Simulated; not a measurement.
BaTiO3:
```
CELL_PARAMETERS angstrom
      2.81764     1.62676     2.30864
     -2.81764     1.62676     2.30864
      0.00000    -3.25353     2.30864
ATOMIC_POSITIONS crystal
  Ba 0.00045 0.00045 0.00045
  Ti 0.51149 0.51149 0.51149
  O  0.48847 0.98221 0.48847
  O  0.48847 0.48847 0.98221
  O  0.98221 0.48847 0.48847
```

Relaxed with PBEsol. Special points in fractions of this cell's reciprocal vectors: Γ (0.000, 0.000, 0.000); T (0.500, 0.500, 0.500); H2 (0.502, 0.498, 0.500); H0 (0.500, -0.498, 0.498); L (0.500, 0.000, 0.000); S0 (0.499, -0.499, 0.000); S2 (0.501, 0.000, 0.499); F (0.500, 0.000, 0.500).

Task: List the band energies nearest the valence-band maximum at these points for PBEsol (plane waves, PAW).

Result: In eV from the valence-band maximum; about four levels below and three above (degenerate sets whole), none deeper than 8.9 eV; points with the same levels are listed once.

| k | below | above |
|---|---|---|
| Γ | -1.12 -0.44 -0.31 -0.31 | 2.32 2.32 2.47 |
| T | -2.28 -0.02 -0.02 0.00 | 4.41 4.54 4.54 |
| L | -1.76 -1.65 -0.89 -0.77 | 2.48 3.82 3.92 |
| S0 | -1.61 -0.85 -0.81 -0.05 | 3.90 3.91 4.26 |

Space group R3m. This is a known low-temperature phase of the composition, computed here at zero pressure and temperature. Symmetry was held in the PBEsol relaxation; its stability against distortions is not shown here. The run is not spin-polarised. Spin–orbit coupling is left out wherever it is not named.

Potentials: the earlier of the program's two PAW sets. The files were generated under PBE; for other functionals the program regenerates the frozen cores, and for LDA and PBEsol the local potential too.
